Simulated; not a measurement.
Relaxed Mg2Ge (anti-fluorite):

```
Mg2Ge
1.0
    0.00000     6.42125     6.42125
    3.21062     3.21062     6.42125
    3.21062     3.21062     0.00000
Ge Mg
2 4
Direct
  0.00000   0.00000   0.00000
  0.50000   0.00000   0.00000
  0.00000   0.25000   0.25000
  0.50000   0.25000   0.25000
  0.00000   0.75000   0.75000
  0.50000   0.75000   0.75000
```

The atoms are displaced by Q × the pattern below (from a DFPT mode at X = (0.5, 0.5, 0.0), largest move 1; Q in Å), at fixed cell. It is one choice among 2 degenerate patterns. (q is in reciprocal vectors of the primitive cell; the cell shown is doubled to hold the pattern.)

```tsv
atom	x	y	z
Ge1	0.330	0.000	0.000
Ge2	-0.330	0.000	0.000
Mg3	0.000	-1.000	0.000
Mg4	0.000	1.000	0.000
Mg5	0.000	-1.000	0.000
Mg6	0.000	1.000	0.000
```

Calculation: PBE (plane waves to 420 eV, PAW, scalar-relativistic). k mesh 9×9×9 (Γ-centred), Fermi-Dirac smearing 0.05 eV. E stands for the smeared free energy. Mg2Ge was relaxed with its symmetry unable to fall. The zero of ΔE is the undisplaced structure.

```csv
Q (Å),ΔE (meV/cell)
-0.1000,withheld
-0.0833,92.9
-0.0667,59.3
-0.0500,33.2
-0.0333,14.7
-0.0167,3.7
0.0000,0.0
0.0167,3.7
0.0333,14.7
0.0500,33.2
0.0667,59.3
0.0833,92.9
0.1000,withheld
```

### Question
Fit an even polynomial form (powers 2, 4) to the given rows and predict ΔE at Q = 0.1000.

### Answer
Least squares on the 11 given rows: ΔE = (13220)·Q² + (23780)·Q⁴, in meV/cell with Q in Å; root-mean-square residual 0.01 meV/cell. At 0.1000 the fit gives 134.6 meV/cell; the calculation gives 134.4 meV/cell, so the extrapolation is off by 0.2 (+0.1 %). The quadratic term alone would give 132.2 meV/cell.

(For displaced atoms, the force is minus the slope of the energy, and its curvature is a force constant, which sets phonon frequencies.)
